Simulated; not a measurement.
Zr in space group P6/mmm (No. 191; Zr on 1a, Zr on 2d), a = 5.042 Å, b = 5.042 Å, c = 3.149 Å, α = 90.00°, β = 90.00°, γ = 120.00°.

Relaxed with PBE.

Problem. Which orbitals make up the states near the Fermi level in plane-wave PAW PBE?

Solution. Within 0.5 eV of the Fermi level: Zr 4d 89 %, Zr 5s 6 %. Projections are on Löwdin-orthogonalised atomic valence shells; empty p or d shells of many metals are not among them.

Problem. Tabulate the density of states.

Solution. States/eV per cell of 3 atoms, in 0.25 eV bins, energy from the Fermi level.

| E (eV) | total | Zr 4d | Zr 5s | Zr 4p |
|---|---|---|---|---|
| -5.70 | 0.00 | 0.00 | 0.00 | 0.00 |
| -5.45 | 0.05 | 0.00 | 0.04 | 0.00 |
| -5.20 | 0.15 | 0.00 | 0.13 | 0.00 |
| -4.95 | 0.22 | 0.00 | 0.19 | 0.00 |
| -4.70 | 0.28 | 0.00 | 0.25 | 0.01 |
| -4.45 | 0.34 | 0.01 | 0.30 | 0.01 |
| -4.20 | 0.41 | 0.02 | 0.36 | 0.01 |
| -3.95 | 0.50 | 0.04 | 0.42 | 0.02 |
| -3.70 | 0.62 | 0.08 | 0.49 | 0.02 |
| -3.45 | 0.89 | 0.20 | 0.63 | 0.03 |
| -3.20 | 0.82 | 0.23 | 0.54 | 0.02 |
| -2.95 | 1.82 | 0.90 | 0.84 | 0.04 |
| -2.70 | 3.78 | 2.55 | 1.10 | 0.05 |
| -2.45 | 2.45 | 1.81 | 0.57 | 0.03 |
| -2.20 | 4.13 | 3.26 | 0.76 | 0.06 |
| -1.95 | 3.17 | 2.69 | 0.40 | 0.05 |
| -1.70 | 4.43 | 3.90 | 0.40 | 0.07 |
| -1.45 | 4.35 | 3.96 | 0.26 | 0.06 |
| -1.20 | 3.54 | 3.28 | 0.15 | 0.05 |
| -0.95 | 3.96 | 3.65 | 0.14 | 0.06 |
| -0.70 | 5.01 | 4.52 | 0.21 | 0.08 |
| -0.45 | 4.34 | 3.86 | 0.21 | 0.06 |
| -0.20 | 1.90 | 1.67 | 0.12 | 0.02 |
| 0.05 | 3.39 | 3.00 | 0.23 | 0.03 |
| 0.30 | 4.20 | 3.77 | 0.28 | 0.04 |
| 0.55 | 3.66 | 3.27 | 0.23 | 0.03 |
| 0.80 | 4.06 | 3.56 | 0.28 | 0.03 |
| 1.05 | 4.51 | 4.00 | 0.21 | 0.03 |
| 1.30 | 7.51 | 6.75 | 0.25 | 0.06 |
| 1.55 | 4.83 | 4.36 | 0.16 | 0.04 |
| 1.80 | 3.52 | 3.23 | 0.14 | 0.01 |
| 2.05 | 2.50 | 2.32 | 0.09 | 0.01 |

This is a known high-pressure phase of the composition, computed here at zero pressure and temperature. Symmetry was held in the PBE relaxation; whether a distortion lowers the energy is not shown. No spin polarisation was allowed. Axis ratios of metals converge slowly with the k-mesh, so a and c are less sure than the volume. Spin–orbit coupling is left out wherever it is not named.

Potentials: the later of the program's two PAW sets.
